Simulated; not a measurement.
ScGeCN in space group P3m1 (No. 156; Sc on 1b, Ge on 1c, C on 1b, N on 1c) under volume change, the unnamed program at the r²SCAN level (PAW), shape and atoms relaxed at each volume.

```json
[
 {"V (Å³/atom)": "12.040", "E − E(relaxed) (meV/atom)": "58.8", "P (GPa)": "17.02", "gap on the k-mesh (eV)": "2.70"},
 {"V (Å³/atom)": "12.436", "E − E(relaxed) (meV/atom)": "24.9", "P (GPa)": "10.55", "gap on the k-mesh (eV)": "2.70"},
 {"V (Å³/atom)": "12.833", "E − E(relaxed) (meV/atom)": "5.9", "P (GPa)": "4.90", "gap on the k-mesh (eV)": "2.64"},
 {"V (Å³/atom)": "13.230", "E − E(relaxed) (meV/atom)": "0.0", "P (GPa)": "0.00", "gap on the k-mesh (eV)": "2.58"},
 {"V (Å³/atom)": "13.627", "E − E(relaxed) (meV/atom)": "5.4", "P (GPa)": "-4.23", "gap on the k-mesh (eV)": "2.53"},
 {"V (Å³/atom)": "14.024", "E − E(relaxed) (meV/atom)": "[?]", "P (GPa)": "[?]", "gap on the k-mesh (eV)": "[?]"},
 {"V (Å³/atom)": "14.421", "E − E(relaxed) (meV/atom)": "[?]", "P (GPa)": "[?]", "gap on the k-mesh (eV)": "[?]"}
]
```

### Question
Some entries are withheld; supply them.

### Answer

- 14.421, E − E(relaxed) (meV/atom): 43.9
- 14.421, P (GPa): -10.97
- 14.421, gap on the k-mesh (eV): 2.34
- 14.024, E − E(relaxed) (meV/atom): 20.5
- 14.024, P (GPa): -7.86
- 14.024, gap on the k-mesh (eV): 2.44

### Question
What does a third-order Birch–Murnaghan fit give for V₀, B₀ and B′?

### Answer
V₀ = 13.23 Å³/atom, B₀ = 151 GPa, B′ = 3.8.

The start of the workflow was typed in or built on a structure type; neither database checked (COD, Materials Project) lists it. Whether it is the stable phase at ambient conditions was not checked. The r²SCAN relaxation kept the symmetry of its start; its stability against distortions is not shown here. The run is not spin-polarised. Spin–orbit coupling is left out wherever it is not named.

Potentials: the earlier of the program's two PAW sets. The files were generated under PBE; for other functionals the program regenerates the frozen cores, and for LDA and PBEsol the local potential too.
